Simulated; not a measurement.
ZrSi:
Space group Cmcm (No. 63); a = 3.7728 Å, b = 9.9601 Å, c = 3.7698 Å, α = β = γ = 90.00°

```json
[
 {"atom": "Zr", "site": "4c", "symmetry": "m2m", "x": "0.0000", "y": "0.6451", "z": "0.2500"},
 {"atom": "Si", "site": "4c", "symmetry": "m2m", "x": "0.0000", "y": "0.0786", "z": "0.7500"}
]
```
(The calculation used a cell of 4 atoms; values per cell refer to that cell.)

Relaxed at zero pressure with PBE (plane waves, PAW).

Task: The volume is raised by 6 % and shape and atoms relax at that volume. What pressure results, and how do the axes share the change?

Result: -7.3 GPa; a 2.3 %, b 1.8 %, c 1.9 %; the energy rises by 26 meV/atom.

Task: Give the new structure.

Result: 
Space group Cmcm (No. 63); a = 3.858 Å, b = 10.135 Å, c = 3.840 Å, α = β = γ = 90.00°

```json
[
 {"atom": "Zr", "site": "4c", "symmetry": "m2m", "x": "0.0000", "y": "0.6442", "z": "0.2500"},
 {"atom": "Si", "site": "4c", "symmetry": "m2m", "x": "0.0000", "y": "0.0791", "z": "0.7500"}
]
```

The phase is kept; no other phase was compared at this pressure.

The workflow started from an entry of the Crystallography Open Database (COD), which files this formula under 2 space groups. Whether it is the stable phase at ambient conditions was not checked. The PBE relaxation kept the symmetry of its start; whether a distortion lowers the energy is not shown. No spin polarisation was allowed.

Potentials: the later of the program's two PAW sets.
